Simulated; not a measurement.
**How the vibrations of Ta2C change with volume**

The calculation used DFT LDA, scalar-relativistic, plane waves, PAW. Cutoff 420 eV, 18×18×10 k-points (Γ-centred), Fermi-Dirac smearing of 0.15 eV. No spin polarisation. Phonons by linear response, acoustic sum rule imposed.

The cell, relaxed at this level:
```
CELL_PARAMETERS angstrom
3.07713 0.00000 0.00000
-1.53856 2.66487 0.00000
0.00000 0.00000 4.88815
ATOMIC_POSITIONS crystal
Ta 0.33333 0.66667 0.25308
Ta 0.66667 0.33333 0.74692
C 0.00000 0.00000 0.00000
```

In a metal, frequencies depend on the k mesh and the smearing, soft modes most. Spin–orbit coupling is left out, which can shift energies with elements as heavy as these.

Cells at 0.98 and 1.02 times the equilibrium volume were relaxed in shape and atoms as far as symmetry leaves them free; γ = −d ln ν / d ln V, modes matched by rank.

Question: Give the optical frequencies at Γ (cm⁻¹) at the three volumes and the mode Grüneisen parameters.

Answer:
```csv
0.98 V,V,1.02 V,γ,degeneracy
134,130,126,1.51,2
227,220,213,1.58,1
673,655,638,1.31,1
690,674,659,1.14,2
```

Question: What pressures hold the two strained cells, and what bulk modulus follows?

Answer: 5.92 GPa at 0.98 V and -5.32 GPa at 1.02 V, so B = −dP/d ln V ≈ 281 GPa.

Wall times, where recorded: LDA cell relaxation (3 atoms), 66 s; LDA fixed-volume relaxation (2 runs, 3 atoms), 94 to 97 s each; LDA phonon run (3 runs), 4.6 to 5.4 min each. They ran on one thread of Arm Neoverse V1 or Arm Neoverse V2. Each time covers all that its run computed. The hosts were shared, and the program was a development build.
